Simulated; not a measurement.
Rb$_{2}$O$_{2}$ in space group Immm (No. 71; Rb on 4i, O on 4g) at seven volumes, plane-wave PAW PBE, shape and atoms relaxed at each. One row is withheld.

| V (Å³/atom) | P (GPa) | gap on the k-mesh (eV) |
|---|---|---|
| 21.154 | 2.89 | 1.98 |
| 21.852 | 1.75 | 1.91 |
| 22.549 | 0.79 | 1.84 |
| 23.246 | 0.00 | 1.77 |
| 23.944 | -0.66 | 1.70 |
| 24.641 | ? | ? |
| 25.339 | -1.62 | 1.57 |

Fit the shown pressures and predict the withheld one.

P = (3/2)B₀(x^(7/2) − x^(5/2))[1 + (3/4)(B′ − 4)(x − 1)] with x = (V₀/V)^(2/3). Least squares on the six rows gives V₀ = 23.247 Å³/atom, B₀ = 23.8 GPa, B′ = 5.40. At V = 24.641, x = 0.9619 and P = -1.18 GPa. The run itself gave -1.20 GPa.

Do the same for the gap.

A parabola in y = ln(V/V₀) gives E_g = 1.77 + (-2.3)y + (0)y² eV; at y = 0.0582 that is 1.64 eV. The run gave 1.63 eV.

The workflow started from an entry of the Crystallography Open Database (COD). Whether it is the stable phase at ambient conditions was not checked. The PBE relaxation kept the symmetry of its start; whether a distortion lowers the energy is not shown. Spin–orbit coupling is left out wherever it is not named.

Potentials: the later of the program's two PAW sets.
